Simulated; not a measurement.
Cs₂NaBiBr₆: settings compared

The input file (plane waves):

```yaml
crystal:
  lattice:
    - [0.08348667, 5.52168835, 5.6363238]
    - [5.77307934, 0.03508236, 5.6847281]
    - [5.71524695, 5.51226026, 0.09291476]
  atoms:
    - { symbol: Na, position: [0.057155, 0.020032, 0.98814] }
    - { symbol: Bi, position: [0.489708, 0.457101, 0.485851] }
    - { symbol: Cs, position: [0.242339, 0.199667, 0.270043] }
    - { symbol: Cs, position: [0.706316, 0.759118, 0.762418] }
    - { symbol: Br, position: [0.76648, 0.260117, 0.260677] }
    - { symbol: Br, position: [0.23244, 0.79663, 0.240332] }
    - { symbol: Br, position: [0.224422, 0.730857, 0.788842] }
    - { symbol: Br, position: [0.715107, 0.233401, 0.765593] }
    - { symbol: Br, position: [0.264227, 0.238107, 0.729275] }
    - { symbol: Br, position: [0.682983, 0.806287, 0.262345] }
kpoints:
  mp_grid: { grid: [3, 3, 3], shift: [0.0, 0.5, 0.0] }
magnetization:
  spin_polarized: false
scf:
  occupations: { method: fermi_dirac }
hamiltonian:
  pseudopotentials: { kind: paw }
  xc: pbesol
basis:
  ecutwfc: 420
output:
  forces: true
  stress: true
  eigenvalues: true
  write_density: true
  write_potential: true
  elf: true
  volumetric_format: npy
```

Launch command:

```bash
dft run input.yaml --threads 1 --pin off --max-ram 2560MiB --backend cpu --events-out ev --progress --plain --runs-dir out
```

Origin of the cell: a known structure type with other elements, at an estimated volume, so it need not be a known compound.

The smearing width isn't typed, so it takes its default of 0.1 eV.

Output of this run (shortened):

```
Pseudopotentials: kind: paw
Pseudopotential: Na, paw, valence charge 9, recommended cutoff 420 eV (normal), Na.paw
Pseudopotential: Bi, paw, valence charge 15, recommended cutoff 420 eV (normal), Bi.paw
Pseudopotential: Cs, paw, valence charge 9, recommended cutoff 420 eV (normal), Cs.paw
Pseudopotential: Br, paw, valence charge 7, recommended cutoff 420 eV (normal), Br.paw
Functional definition: PBEsol
  exchange = pbesol_x
  correlation = pbesol_c
Crystal: 10 atoms, lattice volume = 352.053 Å³
Basis set: ecut = 420 eV, 6879 PW (Γ), exchange–correlation on 108×120×108 points (8 copies of the dense FFT grid, shifted against one another)
Bands: 52, of which v1, the nominal top of the filled ones, is band 42 counted from 1 (41 counted from 0)
Symmetry: 1 space group operations
Space group: P1 (ITA 1), of the structure as read, at distance tolerance 7.1e-5 Å
k-points: 14 of 27 (time reversal used)
[… 12 lines left out …]
Initial density: superposition of atomic densities (neutral atoms: chi_scale 0, normalization atom), corrected by the library's trained network
Functional: x = pbesol(κ = 0.804, μ = 0.123457), c = pbesol(β = 0.046)
SCF iter   1: F=—  HF=-41319.709548 eV  Δρ=1.95e-3  dr2=1.51e-2  defer=3
SCF iter   2: F=—  HF=-41319.714235 eV  Δρ=1.04e-3  dr2=5.56e-3  defer=4
SCF iter   3: F=—  HF=-41319.714148 eV  Δρ=3.80e-4  dr2=9.89e-4  defer=4
SCF iter   4: F=—  HF=-41319.713942 eV  Δρ=1.24e-4  dr2=6.19e-5  defer=4
SCF iter   5: F=—  HF=-41319.713905 eV  Δρ=2.45e-5  dr2=3.92e-6  defer=4
SCF iter   6: F=—  HF=-41319.713910 eV  Δρ=6.88e-6  dr2=2.99e-7  defer=4
SCF iter   7: F=-41319.713911 eV  HF=-41319.713911 eV  Δρ=2.39e-6  dr2=3.62e-8
SCF 1 converged in 7 iterations: F = -41319.713911 eV  dr2 = 3.62e-8
SCF converged after 7 iterations
Free energy (F): -41319.713911 eV
Harris-Foulkes:  -41319.713911 eV  (|F-HF|=1.99e-8)
Internal energy: -41319.713906 eV  (E = F + TS)
E sigma→0 (E₀):  -41319.713908 eV
Entropy (-TS):   -0.000005 eV (-0.000 meV/atom)
Fermi energy:    4.675857 eV
--- Per-component energies (eV) ---
  E_band       = -604.522519
  E_kinetic    = 1517.877559
  E_local      = -5628.257390  (includes V_loc(G=0)·N_el)
  E_nonlocal   = 1169.128445
  E_hartree    = 1926.269588
  E_xc         = -2109.775728
  E_vxc        = -1077.135226  (∫ρ·V_xc dr)
  E_paw        = -33946.395843  (= ΣΔE_a)
  E_vpaw       = -438.678020  (= ΣTr[D̂ρ^β])
  E_aug_tail   = -0.000474  (compensation charges beyond the density's cutoff)
  E_ewald      = -4249.546449
  E_core_change = 0.986388  (= ΣΔE_core)
  E_smearing   = -0.000005  (= −TS)
  Σ components = -41319.713911   (vs F -41319.713911, Δ=0.00e0)
--- Forces (eV/Å), atoms counted from 1 ---
  atom   1  Na    -0.348223    -1.763629    -1.842113
  atom   2  Bi     4.090485     0.192995     3.185018
[… 3 lines left out …]
  atom   6  Br    -0.014621     1.351929    -0.462779
  atom   7  Br    -0.351148    -0.060923    -0.085052
  atom   8  Br    -0.050749     0.094062     0.119293
  atom   9  Br    -0.106789    -0.336855    -1.313695
  atom  10  Br    -0.338044     0.468015    -0.193020
  max |Σ_I F_I| component: 3.65e-5 eV/Å
--- Stress (GPa, compression-positive) ---
        3.345340      -0.681929      -1.143500
       -0.681928       3.072934      -0.363285
       -1.143500      -0.363285       4.533763
  P = ⅓ Tr σ = 3.6507 GPa (36.507 kbar)
```

The same input was run again with these changes:

1. `scf.occupations.method` fermi_dirac → gaussian; `scf.occupations.width` default → 0.001
2. `scf.algorithm` default → density_mixing; `basis.ecutrho_ratio` default → 8; `kpoints.mp_grid.grid` [3, 3, 3] → [2, 2, 2]
3. `scf.mixing.preconditioner` default → resta; `scf.algorithm` default → direct_min
4. `scf.algorithm` default → density_mixing

```
 run        end  SCF iterations  P (GPa)  max force component (eV/Å)  gap on mesh (eV)  moment (μB)  ΔE(σ→0) (meV/atom)
base  converged               7     3.65                       4.090              2.57            –                   0
   1  converged               7     3.65                       4.090              2.57            –                0.00
   2  converged               7     3.64                       4.099              2.79            –               -1.36
   3  converged               6     3.65                       4.090              2.57            –                0.00
   4  converged               7     3.65                       4.090              2.57            –                0.00
```

Energies are compared only where functional, datasets, charge and starting cell are the same.

Caveats of the base run: no spin-orbit coupling, though heavy elements are present.

The base run ran for 16 s on 1 thread of Intel(R) Xeon(R) 6975P-C (Granite Rapids), with other jobs on the host, peak memory 0.67 GiB, from the program's own first density.
